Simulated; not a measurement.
Input:

Cs$_{2}$NaBiF$_{6}$:
Space group Fm-3m (No. 225); a = 8.928 Å, b = 8.928 Å, c = 8.928 Å, α = 90.00°, β = 90.00°, γ = 90.00°

```csv
atom,site,symmetry,x,y,z
Cs,8c,-43m,0.2500,0.2500,0.2500
Na,4b,m-3m,0.5000,0.5000,0.5000
Bi,4a,m-3m,0.0000,0.0000,0.0000
F,24e,4m.m,0.0000,0.0000,0.2505
```
(The calculation used a cell of 10 atoms; values per cell refer to that cell.)

This is the LDA-relaxed structure.

Task: All from the unnamed program at the LDA level (PAW), unless another level is named. Give the static dielectric constant ε0 (ions relaxed, cell fixed).

Result: 10.3.

Task: Give the electronic dielectric constant ε∞ (DFPT).

Result: 2.63.

Task: Next, the Born charges (a third of the trace)?

Result: Cs +1.35, Na +1.26, Bi +3.67, F -1.27 e.

The first step of the workflow began from a Materials Project structure, measured or hypothetical; the Crystallography Open Database files this formula in space group No. 225, but the cells were not matched. Its standing as an ambient phase is unchecked. The LDA relaxation kept the symmetry of its start; of distortions, only those at the zone centre were tested. Scalar-relativistic: spin–orbit coupling is off unless named, which matters more the heavier the elements.

Potentials: the later of the program's two PAW sets.
